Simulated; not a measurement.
Unnamed-code input:

Unnamed-code input:
```yaml
crystal:
  lattice:
    - [0.0, 2.79, 2.79]
    - [2.79, 0.0, 2.79]
    - [2.79, 2.79, 0.0]
  atoms:
    - { symbol: Ca, position: [0.0, 0.0, 0.0] }
kpoints:
  mp_grid: { grid: [10, 10, 10] }
basis: { xc_grid: 2 }
hamiltonian:
  xc: pbe
  pseudopotentials: { paw: { folder: ./paw }, kind: paw }
scf:
  occupations: { method: gaussian, width: 0.1 }
relax:
  f_tol: 0.02
  max_steps: 150
  cell: {}
output: { eigenvalues: true }
```

Output (shortened):

```
Relaxation: its limit of steps is 150 (relax.max_steps)
Pseudopotentials: kind: paw
Pseudopotential: Ca, paw, valence charge 10
Functional definition: PBE
Crystal: 1 atoms, lattice volume = 43.435 Å³
Basis set: ecut = 420 eV, 869 PW (Γ), exchange–correlation on 54×54×54 points (8 copies of the dense FFT grid, shifted against one another)
Bands: 9, of which v1, the nominal top of the filled ones, is band 5 counted from 1 (4 counted from 0)
Symmetry: 48 space group operations
Space group: Fm-3m (ITA 225), of the structure as read, at distance tolerance 3.5e-5 Å
k-points: 47 of 1000
Initial density: superposition of atomic densities (chi_scale 0.1, normalization cell)
Initial wavefunctions: pseudopotential atomic-orbital guess
Eigensolver: davidson
Functional: x = pbe(κ = 0.804, μ = 0.2195149727645171), c = pbe(β = 0.06672455060314922)
SCF iter   1: F=—  HF=-1816.859688 eV  |F-HF|=—  |Δ(HF+E_count)|=         —  Δρ=7.05e-3  dr2=1.93e-2  ethr=3.10e-3  ⟨swp⟩=5.7  Hψ=3369  notcnv=0
all-band conjugate gradients solve this SCF's bands
preconditioner: auto → none
SCF iter   2: F=—  HF=-1816.861720 eV  |F-HF|=—  |Δ(HF+E_count)|=   2.03e-3  Δρ=4.49e-3  dr2=8.82e-3  ethr=1.93e-4  ⟨swp⟩=2.0  Hψ=922  notcnv=0
SCF iter   3: F=—  HF=-1816.864798 eV  |F-HF|=—  |Δ(HF+E_count)|=   3.08e-3  Δρ=6.82e-4  dr2=2.32e-4  ethr=8.82e-5  ⟨swp⟩=1.1  Hψ=431  notcnv=0
SCF iter   4: F=—  HF=-1816.864765 eV  |F-HF|=—  |Δ(HF+E_count)|=   3.28e-5  Δρ=9.33e-5  dr2=2.49e-6  ethr=2.32e-6  ⟨swp⟩=2.1  Hψ=651  notcnv=0
SCF iter   5: F=—  HF=-1816.864765 eV  |F-HF|=—  |Δ(HF+E_count)|=   2.59e-8  Δρ=9.72e-6  dr2=2.93e-8  ethr=1.00e-9  ⟨swp⟩=3.9  Hψ=2507  notcnv=0
SCF iter   6: F=-1816.864765 eV  HF=-1816.864765 eV  |F-HF|=3.10e-10  |Δ(HF+E_count)|=   1.55e-8  Δρ=1.03e-6  dr2=4.89e-10  ethr=2.93e-10  ⟨swp⟩=2.0  Hψ=1297  notcnv=0
SCF 1 converged in 6 iterations: F = -1816.864765 eV  dr2 = 4.89e-10
relax step   1: F+E_penalty+E_count = -1816.86476509 eV  Δ(F+E_penalty+E_count) = +0.000e0 eV  max|allowed force component| = 0.000e0 eV/Å  Δτ_max = 0.0000 Å  P = -0.494 GPa  Ω = 43.435 Å³  (6 SCF iters, dr2 threshold 1.00e-7 eV, accepted)
density extrapolation: transplant  |δρ|_rms = 7.105e-3 e/Å³  SAD shift = 6.163e-3 e/Å³
Crystal: 1 atoms, lattice volume = 42.887 Å³
Initial density: handed on by an earlier stage of this run
Initial wavefunctions: those handed on with the density
iter 1 solved again at ethr=1.61e-7 eV; its pass at ethr=3.10e-3 eV (dr2=1.61e-5 eV) is discarded
SCF iter   1: F=—  HF=-1816.866112 eV  |F-HF|=—  |Δ(HF+E_count)|=         —  Δρ=1.58e-4  dr2=1.56e-5  ethr=1.61e-7  ⟨swp⟩=2.1  Hψ=3582  notcnv=0
preconditioner: auto → none
SCF iter   2: F=—  HF=-1816.866112 eV  |F-HF|=—  |Δ(HF+E_count)|=   2.07e-7  Δρ=8.59e-5  dr2=3.41e-6  ethr=1.56e-7  ⟨swp⟩=2.0  Hψ=567  notcnv=0
SCF iter   3: F=-1816.866113 eV  HF=-1816.866113 eV  |F-HF|=1.56e-8  |Δ(HF+E_count)|=   6.32e-7  Δρ=1.37e-5  dr2=9.13e-8  ethr=1.00e-9  ⟨swp⟩=3.1  Hψ=1514  notcnv=0
SCF 2 converged in 3 iterations: F = -1816.866113 eV  dr2 = 9.13e-8
relax step   2: F+E_penalty+E_count = -1816.86611295 eV  Δ(F+E_penalty+E_count) = -1.348e-3 eV  max|allowed force component| = 0.000e0 eV/Å  Δτ_max = 0.0000 Å  P = -0.286 GPa  Ω = 42.887 Å³  energy of the carried Pulay correction = +9.520e-6 eV  (3 SCF iters, dr2 threshold 1.00e-7 eV, accepted)
density extrapolation: transplant  |δρ|_rms = 7.162e-3 e/Å³  SAD shift = 8.456e-3 e/Å³
Crystal: 1 atoms, lattice volume = 42.152 Å³
iter 1 solved again at ethr=3.21e-7 eV; its pass at ethr=3.10e-3 eV (dr2=3.21e-5 eV) is discarded
SCF iter   1: F=—  HF=-1816.866766 eV  |F-HF|=—  |Δ(HF+E_count)|=         —  Δρ=2.31e-4  dr2=3.24e-5  ethr=3.21e-7  ⟨swp⟩=2.1  Hψ=3604  notcnv=0
preconditioner: auto → none
SCF iter   2: F=—  HF=-1816.866766 eV  |F-HF|=—  |Δ(HF+E_count)|=   1.49e-9  Δρ=1.24e-4  dr2=7.07e-6  ethr=3.21e-7  ⟨swp⟩=2.1  Hψ=580  notcnv=0
SCF iter   3: F=—  HF=-1816.866768 eV  |F-HF|=—  |Δ(HF+E_count)|=   1.37e-6  Δρ=1.99e-5  dr2=1.93e-7  ethr=7.07e-8  ⟨swp⟩=1.0  Hψ=423  notcnv=0
SCF iter   4: F=-1816.866768 eV  HF=-1816.866768 eV  |F-HF|=4.68e-11  |Δ(HF+E_count)|=   1.45e-8  Δρ=3.92e-6  dr2=1.72e-9  ethr=1.00e-9  ⟨swp⟩=5.1  Hψ=2372  notcnv=0
SCF 3 converged in 4 iterations: F = -1816.866768 eV  dr2 = 1.72e-9
relax step   3: F+E_penalty+E_count = -1816.86676782 eV  Δ(F+E_penalty+E_count) = -6.549e-4 eV  max|allowed force component| = 0.000e0 eV/Å  Δτ_max = 0.0000 Å  P = +0.010 GPa  Ω = 42.152 Å³  energy of the carried Pulay correction = +2.247e-5 eV  (4 SCF iters, dr2 threshold 1.00e-7 eV, accepted)
Crystal: 1 atoms, lattice volume = 42.152 Å³
Initial wavefunctions: pseudopotential atomic-orbital guess (no wavefunctions were taken with the density)
iter 1 solved again at ethr=3.89e-8 eV; its pass at ethr=3.10e-3 eV (dr2=3.89e-6 eV) is discarded
SCF iter   1: F=—  HF=-1816.866746 eV  |F-HF|=—  |Δ(HF+E_count)|=         —  Δρ=1.85e-5  dr2=2.12e-8  ethr=3.89e-8  ⟨swp⟩=3.2  Hψ=4751  notcnv=0
preconditioner: auto → none
SCF iter   2: F=—  HF=-1816.866747 eV  |F-HF|=—  |Δ(HF+E_count)|=   8.80e-7  Δρ=8.84e-6  dr2=4.55e-9  ethr=2.12e-10  ⟨swp⟩=1.7  Hψ=539  notcnv=0
SCF iter   3: F=—  HF=-1816.866747 eV  |F-HF|=—  |Δ(HF+E_count)|=   3.23e-9  Δρ=3.88e-7  dr2=1.56e-11  ethr=4.55e-11  ⟨swp⟩=2.0  Hψ=617  notcnv=0
SCF iter   4: F=-1816.866747 eV  HF=-1816.866747 eV  |F-HF|=2.27e-13  |Δ(HF+E_count)|=  1.27e-11  Δρ=8.26e-8  dr2=1.02e-12  ethr=1.00e-12  ⟨swp⟩=5.3  Hψ=1701  notcnv=0
SCF 4 converged in 4 iterations: F = -1816.866747 eV  dr2 = 1.02e-12
relax step   4: F+E_penalty+E_count = -1816.86674679 eV  Δ(F+E_penalty+E_count) = +2.103e-5 eV  max|allowed force component| = 0.000e0 eV/Å  Δτ_max = 0.0000 Å  P = +0.010 GPa  Ω = 42.152 Å³  stress off target by 9.95e-3 GPa  SCF on the basis re-selected at this cell (its energy is not comparable with the rows above)  (4 SCF iters)
basis re-selected at this cell: Δ(F+E_penalty+E_count) = +2.103e-5 eV, ΔP =  0.000 GPa vs the last step
SCF converged after 4 iterations
Stability not checked (too_few_readings)
Free energy (F): -1816.866747 eV
Harris-Foulkes:  -1816.866747 eV  (|F-HF|=2.27e-13)
Internal energy: -1816.860330 eV  (E = F + TS)
E sigma→0 (E₀):  -1816.863538 eV
Entropy (-TS):   -0.006417 eV (-6.417 meV/atom)
Fermi energy:    4.987938 eV
--- Per-component energies (eV) ---
  E_band       = -175.092910
  E_kinetic    = 251.545985
  E_local      = -850.954009  (includes V_loc(G=0)·N_el)
  E_nonlocal   = 90.262535
  E_hartree    = 281.594838
  E_xc         = -126.518672
  E_vxc        = -156.930942  (∫ρ·V_xc dr)
  E_paw        = -865.265415  (= ΣΔE_a)
  E_vpaw       = -72.206173  (= ΣTr[D̂ρ^β])
  E_aug_tail   = -0.000005  (compensation charges beyond the density's cutoff)
  E_ewald      = -597.525587
  E_smearing   = -0.006417  (= −TS)
  E_closure    =  0.000000  (closes the sum)
  Σ components = -1816.866747   (vs F -1816.866747, Δ=0.00e0)
  [band-id]    e_kinetic+e_local+e_nonlocal+2·e_hartree+e_vxc+e_vpaw+e_augmentation_tail = -175.092932   (vs E_band -175.092910, Δ=-2.20e-5)
--- Forces (eV/Å), atoms counted from 1 ---
  atom   1  Ca     0.00000000     0.00000000     0.00000000
  max |Σ_I F_I| component: 0.0 eV/Å
--- Stress (GPa, compression-positive) ---
        0.009950       0.000000       0.000000
        0.000000       0.009950       0.000000
        0.000000       0.000000       0.009950
  P = ⅓ Tr σ = 0.0099 GPa (0.099 kbar)
  The stress holds the Pulay correction. Without it, at fixed plane waves, as pw.x and ABINIT print it: P = 0.0072 GPa
  The stress includes an estimate of the error left by incomplete SCF convergence (largest component 0.0000 GPa).
--- Band table (eV; the first three rows and the last of 47) ---
  k-point 0: bands = ["-37.0696", "-17.9832", "-17.9832", "-17.9832", "0.9422", "7.2983", "7.2983", "7.2983", "8.3654"]
  k-point 1: bands = ["-37.0683", "-17.9966", "-17.9850", "-17.9850", "1.1126", "7.1174", "7.3605", "7.3605", "8.3130"]
  k-point 2: bands = ["-37.0649", "-18.0315", "-17.9898", "-17.9898", "1.6072", "6.6646", "7.4484", "7.4484", "8.2899"]
  k-point 46: bands = ["-37.0515", "-18.0859", "-18.0614", "-18.0349", "5.0761", "5.6096", "5.7234", "7.6873", "9.2340"]
  band table: 9 of 9 bands, residual norms ≤ 1.0e-3 eV
--- Relaxed structure (3 steps of the walk, 3 accepted, 1 SCFs on fresh bases) ---
  F+E_penalty+E_count = -1816.86674679 eV   max|allowed force component| = 0.000e0 eV/Å   (the final SCF, on the basis selected at the relaxed cell)
to start a new deck from the relaxed geometry:
  cell:  # Å, volume = 42.1517 Å³
    - [0.0, 2.762241059432874, 2.762241059432874]
    - [2.762241059432874, 0.0, 2.762241059432874]
    - [2.762241059432874, 2.762241059432874, 0.0]
  atoms:
    - { symbol: Ca, position: [0.0, 0.0, 0.0] }
```

Cost: very roughly 5 core-seconds on shared cores.

Symmetry was held in the PBE relaxation.

Potentials: the earlier of the program's two PAW sets.

The unnamed code is a plane-wave DFT program.
